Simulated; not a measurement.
Nb₂O₅:
```
Nb2O5
1.0
    6.39280     2.44336     0.00000
   -6.39280     2.44336     0.00000
   -1.37768     0.00000     5.37896
Nb O
4 10
Cartesian
 -2.13653   1.17975   1.32140
  0.75884   3.70698   4.05756
  1.44769   1.17975   1.36808
 -2.82537   3.70698   4.01088
 -3.93992   2.09937   0.68840
  2.56223   2.78736   4.69056
  3.25107   2.09937   2.00108
 -4.62876   2.78736   3.37788
 -1.03326   4.36976   4.03422
 -0.34442   0.51697   1.34474
  0.06982   2.18896   5.25273
 -1.44751   2.69777   0.12623
 -2.13635   2.18896   2.81571
  0.75867   2.69777   2.56325
```

Cartesian axes are those of the cell as given.

Task: Give the high-frequency dielectric tensor and the Born effective charge tensors of the independent atoms from DFPT, plane-wave PAW PBEsol.

Result: 
ε∞:
```
 6.75   0.00  -0.71
 0.00   6.13   0.00
-0.71   0.00   5.94
```
Z* of atom 1 (Nb), rows: field, columns: displacement, in e:
```
 7.81  -0.39  -0.89
 0.67   7.14   0.34
-0.99  -0.67   6.68
```
Z* of atom 5 (O), rows: field, columns: displacement, in e:
```
-3.17   1.83   0.04
 1.54  -3.57  -1.43
 0.32  -0.96  -2.50
```
Z* of atom 9 (O), rows: field, columns: displacement, in e:
```
-6.75   0.00   0.05
 0.00  -1.32   0.00
 0.16   0.00  -1.05
```
Z* of atom 11 (O), rows: field, columns: displacement, in e:
```
-1.26  -0.79   0.83
-0.44  -2.91   1.99
 0.59   2.39  -3.66
```

Space group C2/c. The first step of the workflow began from a Materials Project structure, measured or hypothetical; the Crystallography Open Database files this formula in space group No. 15, but the cells were not matched. Whether it is the stable phase at ambient conditions was not checked. The PBEsol relaxation kept the symmetry of its start; whether a distortion lowers the energy is not shown. The run is not spin-polarised. Scalar-relativistic: spin–orbit coupling is off unless named, which matters more the heavier the elements.

Potentials: the earlier of the program's two PAW sets. The files were generated under PBE; for other functionals the program regenerates the frozen cores, and for LDA and PBEsol the local potential too.
